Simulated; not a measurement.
The following input was run with an electronic-structure code.

```yaml
crystal:
  lattice:
    - [2.6932264946, 0.0, 0.0]
    - [-1.3466132473, 2.3324025625, 0.0]
    - [0.0, 0.0, 4.3367287493]
  atoms:
    - { symbol: Zn, position: [0.0, 0.0, 0.0] }
    - { symbol: Re, position: [0.33333333, 0.66666667, 0.5] }
basis:
  ecutwfc: 500
kpoints:
  mp_grid: { grid: [18, 18, 10] }
hamiltonian:
  xc: r2scan
scf:
  occupations: { method: gaussian, width: 0.1 }
output:
  forces: true
  stress: true
  eigenvalues: true
```

Run as
```bash
dft run input.yaml --threads 1 --pin off --max-ram 1331MiB --backend cpu --events-out ev --progress --plain --runs-dir out
```

Level of theory: DFT r2SCAN, scalar-relativistic, plane waves, PAW.

From the run's log, abridged:

```
Pseudopotentials: kind: paw
Pseudopotential: Zn, paw, valence charge 12, recommended cutoff 500 eV (meta_gga)
Pseudopotential: Re, paw, valence charge 15, recommended cutoff 500 eV (meta_gga)
Functional definition: r2SCAN
Crystal: 2 atoms, lattice volume = 27.242 Å³
Basis set: ecut = 500 eV, 687 PW (Γ), exchange–correlation on 80×80×128 points (64 copies of the dense FFT grid, shifted against one another)
Bands: 18, of which v1, the nominal top of the filled ones, is band 14 counted from 1 (13 counted from 0)
Symmetry: 12 space group operations
Space group: P-6m2 (ITA 187), of the structure as read, at distance tolerance 3.0e-5 Å
k-points: 222 of 3240 (time reversal used)
Initial density: superposition of atomic densities (neutral atoms: chi_scale 0, normalization atom), corrected by the library's trained network
Initial wavefunctions: pseudopotential atomic-orbital guess
Functional: x = r2scan, c = r2scan; τ floored in thin density (d = 2e-4 eV/Å³)
SCF iter   1: F=—  HF=-14206.022205 eV  |F-HF|=—  |Δ(HF+E_count)|=         —  Δρ=2.11e-2  dr2=8.76e-2  dr2_τ=8.12e-2  ethr=1.77e-3  ⟨swp⟩=5.1  Hψ=20035  notcnv=0
SCF iter   2: F=—  HF=-14206.028460 eV  |F-HF|=—  |Δ(HF+E_count)|=   6.26e-3  Δρ=6.07e-3  dr2=6.37e-3  dr2_τ=1.03e-3  ethr=3.24e-4  ⟨swp⟩=2.0  Hψ=8791  notcnv=0  defer=51
SCF iter   3: F=—  HF=-14206.024603 eV  |F-HF|=—  |Δ(HF+E_count)|=   3.86e-3  Δρ=3.85e-3  dr2=2.37e-3  dr2_τ=3.14e-4  ethr=2.36e-5  ⟨swp⟩=2.0  Hψ=6152  notcnv=0  defer=51
SCF iter   4: F=—  HF=-14206.024615 eV  |F-HF|=—  |Δ(HF+E_count)|=   1.26e-5  Δρ=1.96e-3  dr2=1.21e-3  dr2_τ=1.53e-4  ethr=8.78e-6  ⟨swp⟩=2.7  Hψ=6661  notcnv=0  defer=51
SCF iter   5: F=—  HF=-14206.024536 eV  |F-HF|=—  |Δ(HF+E_count)|=   7.89e-5  Δρ=5.82e-4  dr2=3.18e-5  dr2_τ=4.90e-6  ethr=4.47e-6  ⟨swp⟩=2.5  Hψ=5537  notcnv=0  defer=51
SCF iter   6: F=—  HF=-14206.024584 eV  |F-HF|=—  |Δ(HF+E_count)|=   4.80e-5  Δρ=1.63e-4  dr2=2.53e-6  dr2_τ=3.52e-7  ethr=1.18e-7  ⟨swp⟩=2.0  Hψ=6179  notcnv=0  defer=51
SCF iter   7: F=-14206.024588 eV  HF=-14206.024588 eV  |F-HF|=2.06e-8  |Δ(HF+E_count)|=   3.81e-6  Δρ=1.83e-5  dr2=7.21e-8  dr2_τ=4.29e-9  ethr=3.70e-10  ⟨swp⟩=5.9  Hψ=21367  notcnv=0
SCF 1 converged in 7 iterations: F = -14206.024588 eV  dr2 = 7.21e-8
SCF converged after 7 iterations
Free energy (F): -14206.024588 eV
Harris-Foulkes:  -14206.024588 eV  (|F-HF|=2.06e-8)
Internal energy: -14206.019913 eV  (E = F + TS)
E sigma→0 (E₀):  -14206.022251 eV
Entropy (-TS):   -0.004675 eV (-2.338 meV/atom)
Fermi energy:    19.328011 eV
--- Per-component energies (eV) ---
  E_band       = -14.533153
  E_kinetic    = 674.790510
  E_local      = -2181.309001  (includes V_loc(G=0)·N_el)
  E_nonlocal   = 662.717070
  E_hartree    = 874.521770
  E_xc         = -513.104263
  E_vxc        = -397.642301  (∫ρ·V_xc dr)
  E_paw        = -10533.998641  (= ΣΔE_a)
  E_vpaw       = -543.171017  (= ΣTr[D̂ρ^β])
  E_aug_tail   = -0.000092  (compensation charges beyond the density's cutoff)
  E_vtau       = 21.045695  (kinetic-family band-sum trace: ∫τ·v_τ [+ j·A + Jᵃ·Aᵃ] dr)
  E_ewald      = -3188.983776
  E_core_change = -0.653489  (= ΣΔE_core)
  E_smearing   = -0.004675  (= −TS)
--- Forces (eV/Å), atoms counted from 1 ---
  atom   1  Zn     0.00000000     0.00000000     0.00000000
  atom   2  Re     0.00000000     0.00000000     0.00000000
--- Stress (GPa, compression-positive) ---
       11.328216       0.000000       0.000000
        0.000000      11.328216       0.000000
        0.000000       0.000000      12.953528
  P = ⅓ Tr σ = 11.8700 GPa (118.700 kbar)
--- Band table (eV; the first three rows and the last of 222) ---
  k-point 0: bands = ["-62.7434", "-24.1698", "-23.3562", "-23.3562", "7.9176", "10.6843", "11.4956", "11.4956", "11.9190", "11.9190", "13.7408", "17.5485", "17.8009", "17.8009", "21.3367", "21.3367", "25.2507", "33.8359"]
  k-point 1: bands = ["-62.7434", "-24.1707", "-23.3561", "-23.3561", "8.0282", "10.6924", "11.4930", "11.4930", "11.9182", "11.9182", "13.6319", "17.2693", "17.8120", "17.8120", "21.3289", "21.3289", "25.7002", "33.8265"]
  k-point 2: bands = ["-62.7434", "-24.1728", "-23.3561", "-23.3561", "8.3532", "10.7101", "11.4866", "11.4866", "11.9156", "11.9156", "13.2871", "16.6693", "17.8413", "17.8413", "21.3079", "21.3079", "26.8127", "33.8095"]
  k-point 221: bands = ["-62.6147", "-24.2115", "-24.2056", "-23.9645", "11.1844", "11.3851", "11.4162", "11.4420", "11.4671", "15.5649", "15.6245", "16.3406", "17.0874", "19.4034", "20.5673", "24.8524", "26.4682", "27.0385"]
```

The calculation finished and met its thresholds.

Spin–orbit coupling is left out, which can shift energies with elements as heavy as these.

Timing: the r2SCAN single point behind this (2 atoms in its input) took 11 s of wall time on one thread (processor not recorded). The program was a development build.
